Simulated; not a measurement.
# From formation energies to a reaction energy: RbYb4Al

These are results of DFT PBE, scalar-relativistic, plane waves, PAW, not measurements. Settings: cutoff 420 eV, Γ-centred meshes spaced at most about 0.3 Å⁻¹, and about 0.25 Å⁻¹ or finer for metals (2π included), Gaussian smearing. No spin polarisation.

Formation energies are uncorrected and refer to the elements' standard structures at the same level.

All energies are static (0 K, no zero-point motion). The 4f shell of Yb is treated without a Hubbard U.

A trial structure of RbYb4Al (reached from: HoCu4Pd type (F-43m); relaxed: space group F-43m (No. 216), a = 9.715 Å) has a formation energy of 0.412 eV/atom. At its composition the lowest mixture among the elements and 2 reference phases computed alike (others may be missing) consists of these:

```json
{"phase": "Rb (solid)", "source": "element", "ΔE_f (eV/atom)": "-0.002"}
{"phase": "Yb (solid)", "source": "element", "ΔE_f (eV/atom)": "0.000"}
{"phase": "YbAl2 (Fd-3m)", "source": "Materials Project", "ΔE_f (eV/atom)": "-0.418"}
```

The lowest database cell of Rb (-0.002) lies slightly below the reference, hence the non-zero entry.

Problem. Write the balanced decomposition and find its energy per atom, per formula unit and per mole of formula units.

Solution. Balancing Rb, Yb and Al gives 2 RbYb4Al → 2 Rb + 7 Yb + YbAl2. The left side holds 12 atoms, and the products take 2/12 (Rb), 7/12 (Yb) and 3/12 (YbAl2) of them. The mixture therefore lies at 2/12 × (-0.002) + 7/12 × (0.000) + 3/12 × (-0.418) = -0.105 eV/atom. The reaction energy is -0.105 − (0.412) = -0.517 eV/atom. Times 6 atoms that is -3.102 eV per RbYb4Al, and times 96.485 it is -299 kJ per mole of RbYb4Al. Decomposition is downhill, so the trial structure is unstable against this mixture.
